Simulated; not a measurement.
Phonons of ZrN (rock salt) at Γ, L = (0.5, 0.0, 0.0), X = (0.5, 0.5, 0.0).

ZrN (rock salt)

```xyz
2
Lattice="0.0000 2.2932 2.2932 2.2932 0.0000 2.2932 2.2932 2.2932 0.0000" Properties=species:S:1:pos:R:3 pbc="T T T"
N      0.0000     0.0000     0.0000
Zr     2.2932     2.2932     2.2932
```

All values below come from r2SCAN (plane waves to 500 eV, PAW, scalar-relativistic). Harmonic phonons by density-functional perturbation theory on a 18×18×18 k mesh, in cm⁻¹ and rounded to 5; i marks imaginary ones, q is in fractions of the reciprocal vectors of the cell shown, and the three acoustic modes at Γ are left out. The PAW data are the program's earlier set. ZrN is run without spin polarisation. ZrN was relaxed with its symmetry unable to fall.

```
q                              wavenumbers (cm⁻¹)
-------------------  ----------------------------
Γ                                        485 (×3)
L = (0.5, 0.0, 0.0)  155 (×2), 200, 465, 490 (×2)
X = (0.5, 0.5, 0.0)  200 (×2), 230, 450, 485 (×2)
```

The structure shows no imaginary mode at these points (lowest 155 cm⁻¹ at L = (0.5, 0.0, 0.0)); other wave vectors were not tested.

Highest mode: 490 cm⁻¹ at L = (0.5, 0.0, 0.0).
